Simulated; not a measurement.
MgCl2 (CdI2 type, space group No. 164), DFT-PBE with PAW potentials. The conduction-band minimum lies at Γ, with 1 equivalent valley. Second derivatives d²E/dk² of the lowest band at one valley (eV·Å²), along Cartesian directions:

```tsv
direction	d²E/dk²
[100]	19.91
[010]	19.91
[001]	13.93
[110]	19.91
[101]	16.92
[011]	16.92
```

Find the principal effective masses, the density-of-states mass and the conductivity mass.

Off-diagonal terms follow from H_xy = H[110] − (H_xx + H_yy)/2, and m*/mₑ = 7.620 eV·Å² over each eigenvalue: 0.38, 0.38, 0.55. One valley's DOS mass (m₁m₂m₃)^(1/3) = 0.43, conductivity mass 3/(Σ 1/mᵢ) = 0.43 mₑ.

What effective density of states Nc follows at 300 K for parabolic valleys?

Nc = 2.509e19 × 1 × (0.43)^(3/2) ≈ 7.1e18 cm⁻³.

Space group P-3m1 (CdI2 type). The workflow started from a Materials Project entry (that database holds measured and hypothetical structures alike); the Crystallography Open Database files this formula in space group No. 164, but the cells were not matched. Its standing as an ambient phase is unchecked. Symmetry was held in the PBE relaxation; whether a distortion lowers the energy is not shown. The volume lies over 15 % above that of the usual cell of this phase: another minimum, or an error of the functional. A crystal of weakly bound layers computed without a dispersion correction: the cell and the soft elastic constants depend strongly on that.

Potentials: the later of the program's two PAW sets.

Edges and masses are those of Kohn–Sham bands, whose gap is no quasiparticle gap.
